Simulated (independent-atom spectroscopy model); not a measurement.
Simulated: specular X-ray reflectivity by Parratt recursion with Névot-Croce roughness and Henke factors; no beam divergence or background; θ is the grazing angle of incidence, not 2θ. Photon energy 6930.3 eV (λ = 1.7890 Å).

Q: A film of Co lies on SiC (density 3.21 g/cm³, roughness 0.23 nm). What thickness, density and surface roughness give this curve?

(θ (°), log₁₀ R): (0.070, 0.00), (0.090, 0.00), (0.110, -0.01), (0.130, -0.01), (0.150, -0.01), (0.170, -0.01), (0.190, -0.01), (0.210, -0.01), (0.230, -0.01), (0.250, -0.01), (0.270, -0.02), (0.290, -0.02), (0.310, -0.02), (0.330, -0.02), (0.350, -0.03), (0.370, -0.03), (0.390, -0.04), (0.410, -0.05), (0.430, -0.08), (0.450, -0.36), (0.470, -0.43), (0.490, -1.16), (0.510, -0.76), (0.530, -0.95), (0.550, -1.69), (0.570, -1.10), (0.590, -1.15), (0.610, -1.82), (0.630, -1.72), (0.650, -1.36), (0.670, -1.52), (0.690, -2.21), (0.710, -2.05), (0.730, -1.65), (0.750, -1.72), (0.770, -2.25), (0.790, -2.58), (0.810, -2.00), (0.830, -1.89), (0.850, -2.17), (0.870, -2.92), (0.890, -2.52), (0.910, -2.14), (0.930, -2.17), (0.950, -2.59), (0.970, -3.26), (0.990, -2.60), (1.010, -2.33), (1.030, -2.43), (1.050, -2.93)

A: The curve was made with thickness 47.6 nm, density 8.14 g/cm³ and roughness 0.49 nm. In a fit the fringe spacing fixes the thickness, the fringe contrast, and the critical angle where the film's is the higher one, the density, and the decay at high angle the roughness. Three successive clear minima on this grid, from 0.79° to 0.97°, give λ/(2Δsin θ) ≈ 57 nm without a refraction correction.
